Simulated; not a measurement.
EuBPd3 (cubic perovskite, Pm-3m) under volume change, plane-wave PAW r²SCAN, scaled uniformly.

| V (Å³/atom) | E − E(relaxed) (meV/atom) | P (GPa) |
|---|---|---|
| 14.852 | 64.3 | 15.38 |
| 15.341 | [?] | [?] |
| 15.831 | [?] | [?] |
| 16.321 | 0.0 | 0.00 |
| 16.810 | 5.6 | -3.58 |
| 17.300 | 21.3 | -6.58 |
| 17.790 | 45.4 | -9.11 |

### Question
Complete the blanks.

### Answer

- 15.341, E − E(relaxed) (meV/atom): 26.9
- 15.341, P (GPa): 9.33
- 15.831, E − E(relaxed) (meV/atom): 6.3
- 15.831, P (GPa): 4.25

### Question
What does a third-order Birch–Murnaghan fit give for V₀, B₀ and B′?

### Answer
V₀ = 16.32 Å³/atom, B₀ = 130 GPa, B′ = 4.8.

The workflow started from an entry of the Crystallography Open Database (COD). Its standing as an ambient phase is unchecked. The cell was relaxed with r²SCAN under the symmetry of its start; whether a distortion lowers the energy is not shown. Magnetic state: ferromagnetic, the only order run, not a proven ground state. The 4f shell is in the valence, and the state reached may lie above the lowest one. Other orbital occupations within this spin state were not tried. Europium comes out close to divalent (4f⁷, a moment of about 6.9 μB), and the volumes belong to that state. The relaxed cell (a = 4.337 Å) is much larger than the measured one filed in COD (4.196 Å, 14.78 Å³/atom), so V₀ should not be read as the real compound's volume. No Hubbard U is applied. Scalar-relativistic: spin–orbit coupling is off unless named, which matters more the heavier the elements.

Potentials: the later of the program's two PAW sets.
